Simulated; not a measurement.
A starting guess for W:

```yaml
crystal:
  lattice:
    - [-2.47610, 2.47610, 1.35099]
    - [2.47610, -2.47610, 1.35099]
    - [2.47610, 2.47610, -1.35099]
  atoms:
    - { symbol: W, position: [0.75000, 0.25000, 0.50000] }
    - { symbol: W, position: [0.00000, 0.00000, 0.00000] }
```

What pressure does plane-wave PAW r²SCAN find here?

11.9 GPa.

Cell and atoms are relaxed under the start's symmetry. What changes?

The volume grows by 4.6 % and the energy changes by -38 meV/atom; space group I4_1/amd. Structure at the end of this first relaxation, on a 14×14×14 k-mesh:
```yaml
crystal:
  lattice:
    - [-2.54354, 2.54354, 1.33932]
    - [2.54354, -2.54354, 1.33932]
    - [2.54354, 2.54354, -1.33932]
  atoms:
    - { symbol: W, position: [0.75000, 0.25000, 0.50000] }
    - { symbol: W, position: [0.00000, 0.00000, 0.00000] }
```

The cell is a constructed one: a structure type filled with these elements; neither database checked (COD, Materials Project) lists it. It is not the phase usual at ambient conditions (space group No. 229). Symmetry was held in the r²SCAN relaxation; whether a distortion lowers the energy is not shown. The run is not spin-polarised. Scalar-relativistic: spin–orbit coupling is off unless named, which matters more the heavier the elements.

Potentials: the later of the program's two PAW sets.
